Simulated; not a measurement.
Consider the following.

Mo3Ir:
```xyz
4
Lattice="3.9140 0.0000 0.0000 0.0000 3.9140 0.0000 0.0000 0.0000 3.9140" Properties=species:S:1:pos:R:3 pbc="T T T"
Mo     0.0000     1.9570     1.9570
Mo     1.9570     1.9570     0.0000
Mo     1.9570     0.0000     1.9570
Ir     0.0000     0.0000     0.0000
```

This is the PBEsol-relaxed structure.

**Question.** All from plane-wave PAW PBEsol, unless another level is named. Estimate the Young's modulus.

**Answer.** 301 GPa.

**Question.** And the elastic constants (relaxed ions, GPa)?

**Answer.** C11 = 392, C12 = 253, C44 = 156.

Space group Pm-3m (Cu3Au type). The cell is a constructed one: a structure type filled with these elements; neither database checked (COD, Materials Project) lists it. Its standing as an ambient phase is unchecked. The PBEsol relaxation kept the symmetry of its start; of distortions, only those at the zone centre were tested. No spin polarisation was allowed. As this level gives no gap, shear constants depend on the k-mesh and smearing (Fermi–Dirac, 0.1 eV here). Spin–orbit coupling is left out wherever it is not named.

Potentials: the earlier of the program's two PAW sets. The files were generated under PBE; for other functionals the program regenerates the frozen cores, and for LDA and PBEsol the local potential too.
